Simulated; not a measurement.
ScPd₃ (I4/mmm), relaxed and computed with several functionals (plane waves, PAW).

```
functional  a (Å)  c (Å)  V (Å³/atom)  ΔH_f (eV/atom)  B₀ by P(V) fit (GPa)
----------  -----  -----  -----------  --------------  --------------------
PBE         4.060  7.912        16.30           -0.76                   140
r²SCAN      4.030  7.852        15.94           -0.80                   153
PBEsol      3.992  7.795        15.52           -0.77                   163
```

Constructed cells (a structure type filled with these elements, in neither database checked): ScPd3, I4/mmm (Pd on 2b, Pd on 4d, Sc on 2a). All cells were relaxed under the symmetry of their starts (and spin orders); stability against distortions was not tested throughout. Rows with no word on spin ran without spin polarisation. Spin–orbit coupling is left out wherever it is not named.

Potentials: the earlier of the program's two PAW sets. The files were generated under PBE; for other functionals the program regenerates the frozen cores, and for LDA and PBEsol the local potential too.

The program is a plane-wave DFT code.

Formation energies count from the lowest solids of the elements computed at the same level, not from gases.
